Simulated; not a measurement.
### Question
Each is relaxed and computed with plane-wave PAW PBE. Which is the only one with a gap?
A) GeW2, P4/nmm (W on 2a, W on 2c, Ge on 2c)
B) WSe2, P6_3/mmc (W on 2c, Se on 4f)
C) GeW, CsCl type
D) SiW2, P4/nmm (W on 2a, W on 2c, Si on 2c)

### Answer
B, WSe2, P6_3/mmc (W on 2c, Se on 4f). WSe2: gap 1.47 eV (indirect); SiW2: metal; GeW2: metal; GeW: metal. Constructed cells (a structure type filled with these elements, in neither database checked): SiW2, P4/nmm (W on 2a, W on 2c, Si on 2c); GeW2, P4/nmm (W on 2a, W on 2c, Ge on 2c); GeW, CsCl type. Relaxed far from the usual cell of the phase: WSe2, P6_3/mmc (W on 2c, Se on 4f). Weakly bound layers, chains or molecules computed without a dispersion correction, so cells and soft constants are ill determined: WSe2, P6_3/mmc (W on 2c, Se on 4f). Its layers end too far apart (c = 15.27 Å), which makes the indirect gap larger than PBE gives at the real spacing. All cells were relaxed under the symmetry of their starts (and spin orders); stability against distortions was not tested throughout. Rows with no word on spin ran without spin polarisation. Spin–orbit coupling is left out wherever it is not named.

Potentials: the later of the program's two PAW sets.
